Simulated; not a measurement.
K3GaF6 in space group Fm-3m (No. 225; K on 8c, K on 4b, Ga on 4a, F on 24e) under volume change, r²SCAN in a plane-wave PAW code, atoms relaxed at each volume in a fixed cubic cell.

```
V (Å³/atom)  E − E(relaxed) (meV/atom)  P (GPa)  gap on the k-mesh (eV)
-----------  -------------------------  -------  ----------------------
14.960                               ?        ?                       ?
15.453                               ?        ?                       ?
15.946                             2.2     1.47                    7.14
16.439                             0.0    -0.01                    6.97
16.932                             1.9    -1.21                    6.81
17.426                             7.2    -2.19                    6.67
17.919                            15.3    -2.98                    6.53
```

Task: What belongs in the gaps?

Result: 
- 15.453, E − E(relaxed) (meV/atom): 9.4
- 15.453, P (GPa): 3.26
- 15.453, gap on the k-mesh (eV): 7.32
- 14.960, E − E(relaxed) (meV/atom): 22.6
- 14.960, P (GPa): 5.44
- 14.960, gap on the k-mesh (eV): 7.51

Task: What does a third-order Birch–Murnaghan fit give for V₀, B₀ and B′?

Result: V₀ = 16.44 Å³/atom, B₀ = 44.2 GPa, B′ = 5.7.

Task: How does the gap respond to pressure near equilibrium?

Result: dE_g/d ln V ≈ -5.4 eV, so dE_g/dP = −(dE_g/d ln V)/B₀ ≈ 120 meV/GPa (for the gap sampled on this mesh).

The workflow started from a Materials Project entry (that database holds measured and hypothetical structures alike); the Crystallography Open Database files this formula in space group No. 225, but the cells were not matched. Whether it is the stable phase at ambient conditions was not checked. The cell was relaxed with r²SCAN under the symmetry of its start; whether a distortion lowers the energy is not shown. Scalar-relativistic: spin–orbit coupling is off unless named, which matters more the heavier the elements.

Potentials: the later of the program's two PAW sets.
